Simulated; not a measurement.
The cell whose phonons are given is a generated cell of Te2Mo: the first start was made by placing the elements on the sites of a structure type, and the end was not matched to a known phase here, so it may be hypothetical. Known forms of Te2Mo include space group No. 194.

Phonons of a relaxed structure of Te2Mo by density-functional perturbation theory (low response-accuracy setting, no LO–TO term) at Γ and zone-boundary points with q components 0 or ½ of the primitive reciprocal vectors. Level of theory: PBE (plane waves to 420 eV, PAW, scalar-relativistic). Γ-centred k-mesh 12×12×12, Fermi–Dirac smearing 0.05 eV. The values are rounded to 5 cm⁻¹; in metals and narrow-gap cells they move by 10 % and more with mesh and smearing.

```
CELL_PARAMETERS angstrom
      0.00000     3.32879     3.32879
      3.32879     0.00000     3.32879
      3.32879     3.32879     0.00000
ATOMIC_POSITIONS crystal
  Mo 0.00000 0.00000 0.00000
  Te 0.25000 0.25000 0.25000
  Te 0.75000 0.75000 0.75000
```

Space group Fm-3m (No. 225), AFLOW prototype AB2_cF12_225_a_c (C1, as in CaF2).

```json
[
 {"q": "Γ", "wavenumbers (cm⁻¹; i marks imaginary)": "0 (×3), 120 (×3), 130 (×3)"},
 {"q": "L (½, 0, 0)", "wavenumbers (cm⁻¹; i marks imaginary)": "30 (×2), 95 (×3), 110, 115 (×3)"},
 {"q": "X (½, ½, 0)", "wavenumbers (cm⁻¹; i marks imaginary)": "40i, 50 (×2), 80 (×2), 115 (×3), 160"}
]
```

### Question
What do these wavenumbers say about the structure?

### Answer
Weak imaginary modes at X (½, ½, 0) (40i cm⁻¹); the cubic structure is probably not a minimum. So soft a mode can depend on k-mesh and smearing, so it should be tested by displacing the atoms along it and relaxing.

### Question
The atoms are displaced along the most unstable mode at X (½, ½, 0) (largest move 0.15 Å) and cell and atoms are relaxed. What results?

### Answer
The pattern moves Mo by 0.00, Te by 1.00 (largest amplitude of each element, relative to the largest of all) and lowers the symmetry to P4₂/nmc (No. 137) in a cell of 6 atoms. On relaxation it ends in P4₂/nmc (No. 137), a distorted form of the parent that lies a few meV per atom lower in energy, which supports the instability; volume +0.7 %.

Te2Mo has the tetragonal space group P4₂/nmc, origin choice 1 (No. 137), Pearson symbol tP6. Conventional cell: a = 4.680 Å, b = 4.680 Å, c = 6.781 Å, α = 90.00°, β = 90.00°, γ = 90.00°. Mo on 2a is surrounded by 4 Te at 2.792 Å and 4 Te at 2.994 Å (cubic). Te on 4d has 2 Mo at 2.792 Å and 2 Mo at 2.994 Å and 6 Te at 3.327–3.390 Å. (Neighbours: up to the widest gap in distance over summed covalent radii, below 1.35, at either atom; cation-cation and far metal-metal contacts left out.)

No spin polarisation in the result. A magnetic state may lie lower.
